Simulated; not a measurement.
Given:

ScAg₃:
Space group Pm-3m (No. 221); a = 4.1576 Å, b = 4.1576 Å, c = 4.1576 Å, α = 90.00°, β = 90.00°, γ = 90.00°

```csv
atom,site,symmetry,x,y,z
Ag,3c,4/mm.m,0.0000,0.5000,0.5000
Sc,1a,m-3m,0.0000,0.0000,0.0000
```

This is the PBEsol-relaxed structure.

Q: All from plane-wave PAW PBEsol, unless another level is named. Predict the highest zone-centre frequency.

A: 190 cm^-1.

Q: What about the bulk modulus (Birch–Murnaghan fit)?

A: 100 GPa.

The start of the workflow was typed in or built on a structure type; neither database checked (COD, Materials Project) lists it. Whether it is the stable phase at ambient conditions was not checked. Symmetry was held in the PBEsol relaxation; of distortions, only those at the zone centre were tested. The run is not spin-polarised. As this level gives no gap, phonon frequencies hold no LO–TO term and depend on the k-mesh and smearing (Fermi–Dirac, 0.1 eV here).

Potentials: the earlier of the program's two PAW sets. The files were generated under PBE; for other functionals the program regenerates the frozen cores, and for LDA and PBEsol the local potential too.
